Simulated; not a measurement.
Profile along the Ga–Ga line in GaAs (space group P4/mmm)

GaAs (space group P4/mmm)

```yaml
crystal:
  lattice:
    - [2.67048, 0.00000, 0.00000]
    - [0.00000, 2.67420, 0.00000]
    - [0.00000, 0.00000, 5.34840]
  atoms:
    - { symbol: Ga, position: [0.00000, 0.00000, 0.50000] }
    - { symbol: As, position: [0.00000, 0.00000, 0.00000] }
```

Fields along a shortest Ga–Ga line of a (001) plane (2.67 Å), from Ga to Ga, interpolated on the slice's grid (step about 0.1 Å). Method: PBEsol (plane waves to 420 eV, PAW, scalar-relativistic). k mesh 17×17×9. Near the nuclei the fields are pseudised (PAW); where an atom keeps semicore shells as valence, they peak there. GaAs was relaxed with its symmetry unable to fall. The relaxation of GaAs began in Pmm2 and ended in this group. This structure of GaAs comes from the Materials Project and wasn't matched to a measured cell, so whether it has been observed is unchecked; the measured ambient cells at hand have space group No. 216.

| distance from Ga (Å) | valence electron density (e/Å³) | electron localisation function |
|---|---|---|
| 0.00 | 52.30 | x |
| 0.13 | 42.73 | x |
| 0.27 | 23.75 | x |
| 0.40 | 9.58 | x |
| 0.53 | 3.28 | 0.11 |
| 0.67 | 1.28 | 0.22 |
| 0.80 | 0.69 | 0.29 |
| 0.93 | 0.45 | 0.32 |
| 1.07 | 0.33 | 0.36 |
| 1.20 | 0.28 | 0.44 |
| 1.33 | 0.27 | 0.49 |
| 1.47 | 0.28 | 0.44 |
| 1.60 | 0.33 | 0.36 |
| 1.74 | 0.45 | 0.32 |
| 1.87 | 0.69 | 0.29 |
| 2.00 | 1.28 | 0.22 |
| 2.14 | 3.28 | 0.11 |
| 2.27 | 9.58 | x |
| 2.40 | 23.75 | x |
| 2.54 | 42.73 | x |
| 2.67 | 52.30 | x |

x: too close to a nucleus for the ELF to mean much.

Density on the Ga–Ga line (2.67 Å) at its midpoint: 0.27 e/Å³. ELF at that point: 0.49.
